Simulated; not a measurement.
**The Si–B system**

These are results of DFT PBE, scalar-relativistic, plane waves, PAW, not measurements. Settings: cutoff 420 eV, Γ-centred meshes spaced at most about 0.3 Å⁻¹, and about 0.25 Å⁻¹ or finer for metals (2π included), Gaussian smearing. No spin polarisation.

Formation energies are uncorrected and refer to the elements' standard structures at the same level.

Temperature and zero-point effects are left out. Kohn–Sham gaps at this level usually fall short of measured ones.

Database cells and invented structures were relaxed alike (other known phases may be missing); the table has the lowest at each composition. Materials Project cells can be hypothetical. The lowest database cell of Si (-0.001) lies slightly below the reference, and the hull starts from that value.

| phase | lowest structure | reached from | V (Å³/atom) | ΔE_f (eV/atom) | above hull (eV/atom) | gap on mesh (eV) |
| --- | --- | --- | --- | --- | --- | --- |
| Si2B | P-3m1 (No. 164) | close-packed layers stacked ABC | 11.9 | 0.349 | 0.367 | 0.00 |
| Si3B2 | P6/mmm (No. 191) | random cell | 12.4 | 0.793 | 0.815 | 0.00 |
| SiB | P-6m2 (No. 187) | close-packed layers stacked AB | 10.7 | 0.742 | 0.770 | 0.00 |
| Si3B4 | P-43m (No. 215) | 3-, 4-connected net | 16.2 | 0.693 | 0.724 | 0.00 |
| SiB2 | P-4n2 (No. 118) | 3-, 4-connected net, elements by coordination | 14.0 | 0.750 | 0.786 | 0.00 |
| Si2B5 | P6/mmm (No. 191) | random cell | 12.3 | 1.037 | 1.076 | 0.00 |
| SiB3 | Imma (No. 74) | a Materials Project cell | 10.3 | -0.040 | 0.000 | 1.43 |
| SiB4 | Im-3m (No. 229) | CrGa4 type (Im-3m) distorted into a subgroup, changed on relaxing | 9.4 | 1.408 | 1.440 | 0.00 |
| SiB6 | Pm-3m (No. 221) | a cell as deposited in COD | 10.1 | 0.455 | 0.478 | 0.06 |

On the hull of the phases computed: SiB3.

Si2B in this cell would release 0.37 eV/atom by parting into 55.6 % Si + 44.4 % SiB3 (shares of atoms). SiB6 in this cell would release 0.48 eV/atom by parting into 42.9 % B + 57.1 % SiB3 (shares of atoms). Si3B4 in this cell would release 0.72 eV/atom by parting into 23.8 % Si + 76.2 % SiB3 (shares of atoms). Some structure types and database cells were kept out of the candidates from the start, so a known form may be missing.
